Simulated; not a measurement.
SiC:
```yaml
crystal:
  lattice:
    - [0.00000, 2.01413, 2.01413]
    - [2.01413, 0.00000, 2.01413]
    - [2.01413, 2.01413, 0.00000]
  atoms:
    - { symbol: Si, position: [0.00000, 0.00000, 0.00000] }
    - { symbol: C, position: [0.50000, 0.50000, 0.50000] }
```

Relaxed with r²SCAN in a plane-wave PAW code. Indices refer to the conventional cell of Fm-3m, a = b = c = 4.0283 Å, α = β = γ = 90.00°.

Problem. Simulate the powder diffraction pattern (Cu Kα, λ = 1.54184 Å; lines above 1 %) up to 2θ = 90°.

Solution. Simulated powder pattern, Cu Kα, λ = 1.54184 Å (kinematic, ideal powder, no thermal factors, no anomalous dispersion; the 30 strongest lines at most, above 1 %, up to 2θ = 90°):

```csv
2θ (°),d (Å),I/Imax (%),hkl
38.72,2.326,49,(111)
45.01,2.014,100,(200)
65.54,1.424,59,(220)
78.80,1.215,23,(311)
83.05,1.163,20,(222)
```

This is a known high-pressure phase of the composition, computed here at zero pressure and temperature. Symmetry was held in the r²SCAN relaxation; its stability against distortions is not shown here. Its formation energy is positive at this level, so the cell may be metastable or incomplete.

Potentials: the earlier of the program's two PAW sets.
